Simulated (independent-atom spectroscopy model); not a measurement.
Model calculation of the refractive index n = 1 − δ + i β from Henke atomic scattering factors, independent atoms; the tables cover 30 eV to 30 keV.

The intended calculation: CsS₂O₆F₂, density 2.602 g/cm³, photon energy 6403.8 eV.

Q: This was typed. What does the program do?

```yaml
formula: CsS2O6F2
density: 2.602   # g/cm3
photon_energy: 6.4038   # eV
```

A: It refuses the input: photon energy outside the tables. The energy was typed in keV where eV is read. The sound input gives δ = 1.202e-05 and β = 1.111e-06.
